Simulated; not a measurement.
CdI2:
Space group P-3m1 (No. 164); a = b = 4.164 Å, c = 19.995 Å, α = β = 90.00°, γ = 120.00°

```csv
atom,site,symmetry,x,y,z
Cd,2d,3m.,0.6667,0.3333,0.3328
Cd,1a,-3m.,0.0000,0.0000,0.0000
I,2d,3m.,0.3333,0.6667,0.0846
I,2d,3m.,0.3333,0.6667,0.4173
I,2c,3m.,0.0000,0.0000,0.2482
```

Relaxed with LDA.

**Question.** Decompose the optical modes at the zone centre into irreducible representations, and say which are infrared and Raman allowed.

**Answer.** Point group -3m: Γ_opt = 4A1g + 4A2u + 4Eg + 4Eu. Infrared: A2u, Eu. Raman: A1g, Eg.

**Question.** Assign frequencies (DFPT, plane-wave PAW LDA; without the LO–TO term).

**Answer.** Eg 15, Eu 15, A1g 28, A2u 28, Eg 54, Eu 56, Eg 58, Eu 91, Eg 92, Eu 92, A1g 110, A2u 110, A1g 113, A2u 137, A2u 150, A1g 150 cm⁻¹.

The workflow started from a Materials Project entry (that database holds measured and hypothetical structures alike); the Crystallography Open Database files this formula in space group No. 164, but the cells were not matched. Its standing as an ambient phase is unchecked. Symmetry was held in the LDA relaxation; phonons on a q-mesh show no instability. A crystal of weakly bound layers computed without a dispersion correction: the cell and the soft elastic constants depend strongly on that. Spin–orbit coupling is left out wherever it is not named.

Potentials: the later of the program's two PAW sets.
